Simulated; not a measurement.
# What DFT gives for VIr$_{3}$

```xyz
4
Lattice="0.0000 3.7689 0.0000 3.7689 0.0000 0.0000 1.8844 1.8844 -3.8438" Properties=species:S:1:pos:R:3 pbc="T T T"
Ir    1.8844    1.8844    0.0000
V     0.0000    0.0000    0.0000
Ir    1.8844    3.7689   -1.9219
Ir    3.7689    1.8844   -1.9219
```

Level: r2SCAN, no spin polarisation; 500 eV; 10×10×10 Γ-centred mesh; fermi-dirac occupations (width 0.1 eV); the program, fixed geometry.

- Contacts: Ir–V at 2.67 Å: least valence density 0.34 e/Å³ and ELF 0.17 there. Ir–Ir at 2.67 Å: least valence density 0.48 e/Å³ and ELF 0.37 there. These are pseudo-fields; inside the PAW spheres they differ from the all-electron ones.
- At the Fermi level: It is a metal, with about 2.7 states/eV a cell as the mean within 0.25 eV of the Fermi level, mostly Ir d (62 %) and V d (31 %).
- Charges: Bader charges in e: V +1.36, Ir -0.48 to -0.41. In the mean V gives up most and Ir takes most.
- Stress: The pressure is 5.5 GPa (compression positive), so with the atoms held at these fractions the cell would first expand. The principal stresses -0.1, 8.3, 8.3 GPa differ, so its shape would change too.

Origin: a known structure type with other elements, at an estimated volume, so it need not be a known compound. Caveats: no spin polarisation, so a magnetic state may lie lower.

The run behind this (4 atoms in its input) needed 82 s of wall time on one thread (processor not recorded). The program was a development build.
